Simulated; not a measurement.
## Relaxing AcP (NiAs-type structure)

Method: PBEsol, scalar-relativistic; no spin polarisation; PAW, 600 eV, Γ-centred 8×8×4 mesh, 0.05 eV Gaussian smearing; PAW files: the program's generated set soft_2.

The structure was built from a prototype; whether the compound forms in it isn't claimed.

Starting cell:

```xyz
4
Lattice="4.9591 0.0000 0.0000 -2.4796 4.2947 0.0000 0.0000 0.0000 6.9118" Properties=species:S:1:pos:R:3 pbc="T T T"
Ac    0.0000    0.0000    0.0000
Ac    0.0000    0.0000    3.4559
P     0.0000    2.8631    1.7279
P     2.4796    1.4316    5.1838
```

The first steps of the search for zero pressure:

```
run   level  k-mesh                                   kind  V (Å³/atom)  P (GPa)  gap on the mesh (eV)
  1  PBEsol   4×4×4                             fixed cell        36.80     -7.4                 metal
  2  PBEsol   4×4×4  shape and atoms relaxed, volume fixed        36.80     -8.2                  0.25
```

(1) At which volume does PBEsol reach zero pressure?

Answer:

(1) 30.59 Å³/atom, about 16.9 % under the start.

The steps that followed:

```
run   level  k-mesh                                   kind  V (Å³/atom)  P (GPa)  E − E(final) (meV/atom)  gap on the mesh (eV)
  3  PBEsol   4×4×4  shape and atoms relaxed, volume fixed        34.96     -6.5                        –                  0.20
  4  PBEsol   4×4×4  shape and atoms relaxed, volume fixed        33.21     -4.4                        –                  0.14
  5  PBEsol   4×4×4  shape and atoms relaxed, volume fixed        31.55     -1.7                        –                  0.08
  6  PBEsol   4×4×4  shape and atoms relaxed, volume fixed        30.72     -0.1                        –                  0.04
  7  PBEsol   8×8×4  shape and atoms relaxed, volume fixed        30.72     -0.2                      0.1                 metal
  8  PBEsol   8×8×4  shape and atoms relaxed, volume fixed        30.59      0.1                      0.0                 metal
```

The final structure (symmetry read at 0.01 Å). The structure is hexagonal, space group P6_3/mmc (No. 194). Conventional cell: a = 4.313 Å, b = 4.313 Å, c = 7.596 Å, α = 90.00°, β = 90.00°, γ = 120.00°. Around Ac (site symmetry -3m) lie 6 P at 3.13 Å. Around P (site symmetry -6m2) lie 6 Ac at 3.13 Å. (Shells end 15 % past the nearest neighbour.)

- At the final geometry the gap, band path included, is zero (metallic).
- The equation of state gives B0 = 62 GPa.
- Against the elements' standard states, run alike and uncorrected, the formation energy is -1.25 eV/atom.
- The runs in the table took roughly 4 core-minutes.

**What lies behind the numbers.**

Formal charges Ac³⁺, P³⁻ balance and leave closed shells on every ion, yet the run finds no gap: the anions' valence bands overlap the cations' empty bands. Semilocal functionals make gaps too small, by up to about 1 eV in such compounds, so the real crystal may have a narrow gap or be a semimetal.

No spin–orbit coupling, a notable omission for heavy elements.
